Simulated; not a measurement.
**TiAl: computed property card**

TiAl:
```yaml
crystal:
  lattice:
    - [2.87067, 0.00000, 0.00000]
    - [-1.43534, 2.48608, 0.00000]
    - [0.00000, 0.00000, 4.62955]
  atoms:
    - { symbol: Ti, position: [0.00000, 0.00000, 0.00000] }
    - { symbol: Al, position: [0.33333, 0.66667, 0.50000] }
```

Space group P-6m2 (No. 187); conventional cell a = 2.8707 Å, b = 2.8707 Å, c = 4.6295 Å, α = 90.00°, β = 90.00°, γ = 120.00°.

Method: r²SCAN (plane waves, PAW). Geometry: relaxed at this level of theory. Other levels are named where they apply.

Cell and energy:

* **Volume per atom**: 16.52 Å³
* **Density**: 3.76 g/cm³
* **Formation energy from the elements (no fitted shifts)**: -0.27 eV/atom

Electronic structure:

* **Electronic character**: metallic (no gap)
* **Density of states at the Fermi level**: 1.2 states/eV per atom (mean over ±0.08 eV)

Mechanics:

* **Bulk modulus (Birch–Murnaghan fit)**: 112 GPa
* **Pressure derivative B′**: 3.6
* **Elastic constants (relaxed ions, GPa)**: C11 = 149, C12 = 104, C13 = 69.1, C33 = 244, C44 = 81.8
* **Mechanical stability**: stable (all eigenvalues of C positive)
* **Hill bulk and shear moduli**: 113 and 48.6 GPa
* **Young's modulus**: 128 GPa
* **Poisson's ratio**: 0.31
* **Debye temperature from the elastic constants**: 470 K

Phonons:

- Highest zone-centre frequency = 349 cm⁻¹
- Zone-centre stability = no imaginary mode at Γ

Charges:

- Bader charges = Ti +0.64, Al -0.64 e

The workflow started from a Materials Project entry (that database holds measured and hypothetical structures alike); the Crystallography Open Database copy checked does not list it. With Ti and Al taken as one species the cell has the higher symmetry P6_3/mmc, so it may be an ordered model of a mixed-site phase. It is not the phase usual at ambient conditions (space group No. 123). Symmetry was held in the r²SCAN relaxation. The run is not spin-polarised. As this level gives no gap, shear constants depend on the k-mesh and smearing (Fermi–Dirac, 0.1 eV here). As this level gives no gap, phonon frequencies hold no LO–TO term and depend on the k-mesh and smearing (Fermi–Dirac, 0.1 eV here). Axis ratios of metals converge slowly with the k-mesh, so a and c are less sure than the volume. The references are the lowest solids computed at this level, not always the standard phases.

Potentials: the later of the program's two PAW sets.
